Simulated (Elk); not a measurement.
An Elk run on NdAu with settings drawn from a wide range, so not all are converged; totals and levels move with the basis, and no second program has checked them. Method: DFT, Wu-Cohen GGA, all-electron APW+lo, Dirac cores, scalar-relativistic bands in Elk 11.2.3 with local patches. Elk's input is in atomic units.

Command: `OMP_NUM_THREADS=1 elk` The run took 0.02 s on 1 thread of Arm Neoverse N1, with other jobs on the host, peak memory 0.04 GiB.

```
tasks
  0
  110
  115
  15
  33
  43
  53
  73

xctype
  26

rgkmax
  6

gmaxvr
  18

lmaxapw
  7

lmaxo
  6

lmaxi
  3

nrmtscf
  1.5

nempty
  12

epspot
  1e-06

epsengy
  0.0001

maxscl
  60

swidth
  0.008

stype
  0

lradstp
  4

mixtype
  1

hmaxvr
  4

reducebf
  0.5

spinpol
  .true.

tforce
  .true.

lorbcnd
  .true.

autolinengy
  .true.

spincore
  .true.

sppath
  './'

avec
  6.98212624027 0.00000000000 0.00000000000
  0.00000000000 6.98212624027 0.00000000000
  0.00000000000 0.00000000000 6.98212624027

atoms
  2
  'Nd.in'
  1
  0.500000000000 0.500000000000 0.500000000000   0.000 0.000 -1.000
  'Au.in'
  1
  0.000000000000 0.000000000000 0.000000000000   0.000 0.000 0.000

ngridk
  6 6 6

plot3d
  0 0 0
  1 0 0
  0 1 0
  0 0 1
  19 19 19
```

Muffin-tin radii in the species files: Au 2.23, Nd 2.23 bohr.

The cell is the one relaxed in the Materials Project (mp-11254), not relaxed further here; entries there can be hypothetical.

Problem. What does the run give?

Solution. It refused before any iteration.
```
Error(init0): requested spin-polarised run with spin-unpolarised
 exchange-correlation functional
```
